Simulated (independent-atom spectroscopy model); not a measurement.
Model calculation of the specular X-ray reflectivity by Parratt recursion with Névot-Croce roughness and Henke factors; no beam divergence or background; θ is the grazing angle of incidence, not 2θ. Photon energy 10000 eV (λ = 1.2398 Å).

Problem. A film of Be lies on SiO₂ (density 2.2 g/cm³, roughness 0.15 nm). What thickness, density and surface roughness give this curve?

```csv
θ (°),log₁₀ R
0.07,0.00
0.09,0.00
0.11,0.00
0.13,0.00
0.15,0.00
0.17,-0.07
0.19,-0.79
0.21,-1.86
0.23,-2.18
0.25,-1.70
0.27,-1.80
0.29,-2.28
0.31,-3.18
0.33,-2.67
0.35,-2.41
0.37,-2.51
0.39,-2.95
0.41,-3.75
0.43,-3.28
0.45,-2.97
0.47,-3.00
0.49,-3.35
0.51,-4.14
0.53,-3.91
0.55,-3.46
0.57,-3.40
0.59,-3.64
0.61,-4.30
0.63,-4.65
0.65,-3.96
0.67,-3.78
0.69,-3.90
0.71,-4.39
0.73,-5.53
0.75,-4.52
0.77,-4.16
0.79,-4.16
0.81,-4.48
0.83,-5.48
0.85,-5.24
0.87,-4.58
0.89,-4.44
0.91,-4.62
0.93,-5.23
0.95,-6.60
0.97,-5.06
0.99,-4.76
1.01,-4.79
1.03,-5.16
1.05,-6.36
```

Solution. The curve was made with thickness 32.3 nm, density 1.75 g/cm³ and roughness 0.79 nm. In a fit the fringe spacing fixes the thickness, the fringe contrast the density (the film is lighter than the substrate, whose critical angle can dominate), and the decay at high angle the roughness. Three successive clear minima on this grid, from 0.73° to 0.95°, give λ/(2Δsin θ) ≈ 32 nm without a refraction correction.
